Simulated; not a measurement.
Ta$_{2}$SnN in space group P6_3/mmc (No. 194; Sn on 2d, Ta on 4f, N on 2a) at seven volumes, plane-wave PAW PBE, shape and atoms relaxed at each. One row is withheld.

```json
[
 {"V (Å³/atom)": "14.291", "P (GPa)": "20.60"},
 {"V (Å³/atom)": "14.762", "P (GPa)": "12.47"},
 {"V (Å³/atom)": "15.233", "P (GPa)": "5.64"},
 {"V (Å³/atom)": "15.704", "P (GPa)": "0.00"},
 {"V (Å³/atom)": "16.175", "P (GPa)": "-4.68"},
 {"V (Å³/atom)": "16.646", "P (GPa)": "?"},
 {"V (Å³/atom)": "17.117", "P (GPa)": "-10.34"}
]
```

### Question
Fit the shown pressures and predict the withheld one.

### Answer
P = (3/2)B₀(x^(7/2) − x^(5/2))[1 + (3/4)(B′ − 4)(x − 1)] with x = (V₀/V)^(2/3). Least squares on the six rows gives V₀ = 15.706 Å³/atom, B₀ = 162 GPa, B′ = 6.53. At V = 16.646, x = 0.9620 and P = -7.78 GPa. The run itself gave -7.71 GPa.

The close match is partly luck, since the relaxed cell changes abruptly under tension. Between V = 16.175 and 16.646, c falls from 13.70 to 13.61 Å while a grows from 3.30 to 3.36 Å. The fit thus spans two branches of the structure, and its B₀ and B′ are parameters of an interpolation, not reliable equilibrium values. Those need a fit to the rows before the jump alone.

The start of the workflow was typed in or built on a structure type; neither database checked (COD, Materials Project) lists it. Its standing as an ambient phase is unchecked. The cell was relaxed with PBE under the symmetry of its start; whether a distortion lowers the energy is not shown. The run is not spin-polarised. Scalar-relativistic: spin–orbit coupling is off unless named, which matters more the heavier the elements.

Potentials: the earlier of the program's two PAW sets.
